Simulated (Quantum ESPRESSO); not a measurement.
Electric field gradients in MgF2 (changed cell)

```xyz
6
Lattice="4.6440 0.0000 0.0000 0.0000 4.7350 0.0000 0.0000 0.0000 3.0923" Properties=species:S:1:pos:R:3 pbc="T T T"
Mg     2.3220     2.3675     1.5462
Mg     0.0000     0.0000     0.0000
F      3.6121     0.8370     1.5462
F      1.0319     3.8980     1.5462
F      1.2901     1.5305     0.0000
F      3.3539     3.2045     0.0000
```
The cell was made here from a computed Materials Project entry: F3 and its equivalents moved by 0.04 Å along (-0.93, -0.36, 0.00), space group kept. The parent is MgF2 in Pnnm; whether this form has been observed was not checked. Stability against distortions was not tested.

Principal values are ordered |Vxx| ≤ |Vyy| ≤ |Vzz|, η = (Vxx − Vyy)/Vzz, and C_Q = eQVzz/h is given by its size. Cores are frozen. Against all-electron runs on small test molecules, this scheme's |Vzz| missed by −6 to +4 % (−29 % in KF) on F. Mg had no test against all-electron runs.

Quadrupole moments taken as inputs (sizes, barn, from the tables of PySCF and pymatgen): ²⁵Mg 0.199.

Question: What do the calculations give at each independent site (field gradients by PBE PAW (JTH datasets; density from pw.x of a modified build of Quantum ESPRESSO, gradients reconstructed from it by a script), 22.5 Ha, k-mesh 5×5×7 through Γ)?

Answer: 
```
site                  site symmetry  Vzz (10²¹ V/m²)   η_Q  ∣C_Q∣ (MHz)
--------------------  -------------  ---------------  ----  -----------
Mg (atoms 1, 2)                 2/m             0.81  0.30  3.91 (²⁵Mg)
F (atoms 3, 4, 5, 6)              m            -5.23  0.41            –
```
